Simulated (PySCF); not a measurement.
**CdClF (SMILES [F][Cd][Cl]): values from several kinds of calculation**

**Molecular properties.** Dipole moment: 0.59 D (CAM-B3LYP/def2-TZVPD, PySCF) [1]. Dipole moment: 0.57 D (PBE/def2-TZVPD, PySCF) [1]. Highest occupied level: -10.60 eV (CAM-B3LYP/def2-TZVPD, PySCF) [1]. Highest occupied level: -7.80 eV (PBE/def2-TZVPD, PySCF) [1]. Mean static polarisability: 41.3 bohr³ (CAM-B3LYP/def2-TZVPD, PySCF) [1]. Mean static polarisability: 44.9 bohr³ (PBE/def2-TZVPD, PySCF) [1]. Orbital gap: 9.00 eV (CAM-B3LYP/def2-TZVPD, PySCF) [1]. Orbital gap: 4.40 eV (PBE/def2-TZVPD, PySCF) [1].

[1] gas phase, geometry B3LYP-D3(BJ)/def2-TZVP.

Read each number with its level of theory.
